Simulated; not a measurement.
## Notes on Li2InSnS4

```yaml
crystal:
  lattice:
    - [7.92051, 0.00000, 0.00000]
    - [0.00000, 7.01190, 0.00000]
    - [0.00000, 0.00000, 6.51952]
  atoms:
    - { symbol: Sn, position: [0.00000, 0.85255, 0.37172] }
    - { symbol: Sn, position: [0.50000, 0.14745, 0.87172] }
    - { symbol: In, position: [0.50000, 0.82613, 0.37507] }
    - { symbol: In, position: [0.00000, 0.17387, 0.87507] }
    - { symbol: Li, position: [0.75460, 0.66890, 0.87700] }
    - { symbol: Li, position: [0.74540, 0.33110, 0.37700] }
    - { symbol: Li, position: [0.24540, 0.66890, 0.87700] }
    - { symbol: Li, position: [0.25460, 0.33110, 0.37700] }
    - { symbol: S, position: [0.00000, 0.86589, 0.77174] }
    - { symbol: S, position: [0.50000, 0.13411, 0.27174] }
    - { symbol: S, position: [0.72929, 0.66872, 0.25376] }
    - { symbol: S, position: [0.77071, 0.33128, 0.75376] }
    - { symbol: S, position: [0.27071, 0.66872, 0.25376] }
    - { symbol: S, position: [0.22929, 0.33128, 0.75376] }
    - { symbol: S, position: [0.50000, 0.80719, 0.72108] }
    - { symbol: S, position: [0.00000, 0.19281, 0.22108] }
```

Method: r2SCAN, no spin polarisation; PAW, plane waves to 500 eV, 4×4×4 Γ-centred mesh, gaussian occupations (width 0.0159 eV), atoms fixed.

**Question.** What do density and ELF say about some of the short contacts?

**Answer.** In–S at 2.26 Å: least valence density 0.68 e/Å³ and ELF 0.32 there. Li–S at 2.46 Å: least valence density 0.12 e/Å³ and ELF 0.03 there. Sn–S at 2.58 Å: least valence density 0.42 e/Å³ and ELF 0.43 there. Both are smooth PAW fields, read partly inside the augmentation spheres.

**Question.** Metal or insulator?

**Answer.** It is a metal, with about 6.9 states/eV a cell as the mean within 0.25 eV of the Fermi level, mostly S p (58 %) and Sn s (29 %).

**Question.** Which atom feels the largest force, and which way?

**Answer.** The largest is on S15 (and as large on other atoms): 3.32 eV/Å, components (0.00, -0.10, 3.32). It makes 178° with the line to a nearest neighbour, In3 at 2.26 Å, pointing away from it.

**Question.** What is the formation energy?

**Answer.** -0.78 eV an atom against the elements' usual phases (free molecules for gases, crystals otherwise, with no correction for O₂ or N₂), so it is bound against them; other compounds may still compete. Relaxing would lower it.

**Question.** What does the stress say?

**Answer.** The pressure is 7.4 GPa (compression positive), so with the atoms held at these fractions the cell would first expand; the forces are large, so a full relaxation may end otherwise.

Origin: a known structure type with other elements, at an estimated volume, so it need not be a known compound. Caveats: many states at the Fermi level without spin polarisation, so a magnetic state may lie lower; the Fermi level lies in a narrow band between gaps, which spin or distortion may split; atoms or cell far from equilibrium.

Cost: the run behind this (16 atoms in its input) took 2.6 min on one thread (processor not recorded). The program was a development build.
